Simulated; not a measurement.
Input:

SiOs:
```
CELL_PARAMETERS angstrom
      2.93399     0.00000     0.00000
      0.00000     2.93399     0.00000
      0.00000     0.00000     2.93399
ATOMIC_POSITIONS crystal
  Si 0.50000 0.50000 0.50000
  Os 0.00000 0.00000 0.00000
```

This is the PBEsol-relaxed structure.

Problem. All from PBEsol (plane waves, PAW), unless another level is named. Give the formation energy from the elements (no fitted shifts).

Solution. -40 kJ/mol of atoms.

Problem. And the density of states at the Fermi level?

Solution. 0.12 states/eV per atom (mean over ±0.08 eV).

Problem. What about the gap with spin–orbit coupling?

Solution. none (metallic).

Space group Pm-3m (CsCl type). The workflow started from a Materials Project entry (that database holds measured and hypothetical structures alike); the Crystallography Open Database copy checked does not list it. COD files the formula under space group No. 198. Whether it is the stable phase at ambient conditions was not checked. The PBEsol relaxation kept the symmetry of its start; its stability against distortions is not shown here. The run is not spin-polarised. The references are the lowest solids computed at this level, not always the standard phases. Scalar-relativistic: spin–orbit coupling is off unless named, which matters more the heavier the elements.

Potentials: the later of the program's two PAW sets.
